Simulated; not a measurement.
TiPbO3:
```yaml
crystal:
  lattice:
    - [3.88407, 0.00000, 0.00000]
    - [0.00000, 3.88407, 0.00000]
    - [0.00000, 0.00000, 3.88407]
  atoms:
    - { symbol: Pb, position: [0.00000, 0.00000, 0.00000] }
    - { symbol: Ti, position: [0.50000, 0.50000, 0.50000] }
    - { symbol: O, position: [0.00000, 0.50000, 0.50000] }
    - { symbol: O, position: [0.50000, 0.50000, 0.00000] }
    - { symbol: O, position: [0.50000, 0.00000, 0.50000] }
```

Cartesian axes are those of the cell as given.

**Question.** Give the high-frequency dielectric tensor and the Born effective charge tensors of the independent atoms from DFPT, plane-wave PAW LDA.

**Answer.** 
ε∞:
```
8.58  0.00  0.00
0.00  8.58  0.00
0.00  0.00  8.58
```
Z* of atom 1 (Pb), rows: field, columns: displacement, in e:
```
3.92  0.00  0.00
0.00  3.92  0.00
0.00  0.00  3.92
```
Z* of atom 2 (Ti), rows: field, columns: displacement, in e:
```
7.21  0.00  0.00
0.00  7.21  0.00
0.00  0.00  7.21
```
Z* of atom 3 (O), rows: field, columns: displacement, in e:
```
-5.91   0.00   0.00
 0.00  -2.61   0.00
 0.00   0.00  -2.61
```

Space group Pm-3m (cubic perovskite). This is a known high-temperature phase of the composition, computed here at zero pressure and temperature. The cell was relaxed with LDA under the symmetry of its start. At this level the phase is dynamically unstable (imaginary phonons). The run is not spin-polarised. Spin–orbit coupling is left out wherever it is not named.

Potentials: the later of the program's two PAW sets.
